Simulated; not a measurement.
# zincblende-structured CmTe

Level of theory: DFT, PBE, scalar-relativistic, collinear spin; plane waves to 420 eV with PAW datasets, 10×10×10 k-mesh, Gaussian smearing of 0.05 eV; PAW files: the program's generated set soft_2.

```xyz
2
Lattice="0.0000 3.5456 3.5456 3.5456 0.0000 3.5456 3.5456 3.5456 0.0000" Properties=species:S:1:pos:R:3 pbc="T T T"
Cm    0.0000    0.0000    0.0000
Te    1.7728    1.7728    1.7728
```

This is a trial structure: such lanthanide and actinide compounds mostly take the rock-salt structure.

Magnetic state: ferromagnetic, site spin moments Cm 6.57; Te -0.06 μB.

Task: Which orbitals carry the states at the Fermi level, and how many states are there?

Result: Within 0.1 eV of it: Cm 5f 77 %, Cm 6d 18 % (shares among the projected shells). The Fermi level sits on a steep edge: the density of states is 1.9, 6.6 and 4.8 states/eV per cell at −0.1, 0 and +0.1 eV.

Density of states (tetrahedra, averaged over 0.3 eV; states/eV per cell of 2 atoms; energy in eV from the Fermi level; projections on Löwdin-orthogonalised atomic orbitals, summed over sites):

```csv
E,total,Cm 5f up,Cm 5f down,Te 5p,Cm 6d up,Cm 6d down
-5.20,0.0,0.0,0.0,0.0,0.0,0.0
-4.90,0.8,0.1,0.0,0.5,0.1,0.0
-4.60,2.7,0.2,0.0,1.6,0.2,0.1
-4.30,2.7,0.0,0.0,1.8,0.0,0.2
-4.00,5.4,2.1,0.0,2.4,0.7,0.1
-3.70,2.4,1.0,0.0,1.1,0.1,0.1
-3.40,18.3,14.0,0.1,3.2,0.1,0.8
-3.10,8.5,4.7,0.1,2.7,0.5,0.2
-2.80,2.6,1.1,0.0,1.1,0.3,0.0
-2.50,0.0,0.0,0.0,0.0,0.0,0.0
-2.20,0.0,0.0,0.0,0.0,0.0,0.0
-1.90,0.0,0.0,0.0,0.0,0.0,0.0
-1.60,0.0,0.0,0.0,0.0,0.0,0.0
-1.30,0.0,0.0,0.0,0.0,0.0,0.0
-1.00,0.0,0.0,0.0,0.0,0.0,0.0
-0.70,0.5,0.0,0.0,0.0,0.4,0.0
-0.40,0.9,0.0,0.1,0.0,0.6,0.0
-0.10,3.2,0.0,2.2,0.0,0.6,0.1
0.20,15.9,0.0,13.9,0.1,0.6,0.8
0.50,7.5,0.0,5.7,0.1,1.1,0.3
0.80,2.9,0.0,0.3,0.1,1.6,0.5
1.10,3.2,0.0,0.2,0.2,1.8,0.5
1.40,2.6,0.0,0.1,0.1,1.2,0.8
1.70,2.5,0.0,0.1,0.1,0.2,1.4
2.00,2.3,0.0,0.1,0.2,0.4,0.9
2.30,3.6,0.0,0.1,0.3,0.9,1.5
2.60,3.2,0.0,0.0,0.3,1.4,0.7
2.90,2.4,0.0,0.0,0.3,0.9,0.4
3.20,1.9,0.0,0.0,0.3,0.5,0.3
3.50,2.6,0.0,0.0,0.4,0.4,0.9
3.80,2.8,0.0,0.0,0.4,0.3,1.3
4.10,2.1,0.0,0.0,0.3,0.2,1.0
4.40,2.2,0.0,0.0,0.3,0.1,0.7
4.70,1.7,0.0,0.0,0.2,0.1,0.4
5.00,1.6,0.0,0.0,0.2,0.1,0.2
5.30,2.5,0.0,0.0,0.2,0.1,0.3
5.60,1.3,0.0,0.0,0.1,0.0,0.1
5.90,2.4,0.0,0.0,0.1,0.1,0.2
```

Without a U the 5f levels of Cm lie too near the Fermi level, so their share of the states there, and what hangs on it, is overstated. For elements this heavy, spin–orbit coupling would shift levels and gaps; it isn't included here. Site moments are of spin, integrated over atomic spheres.

Cost: the run behind this (2 atoms in its input, 2 SCF iterations) took 1.7 min of wall time on 2 threads (processor not recorded). Launch command: `dft run input.yaml --threads 2 --pin off --max-ram 2662MiB --backend cpu --events-out ev --progress --plain --runs-dir out`. The program was a development build.
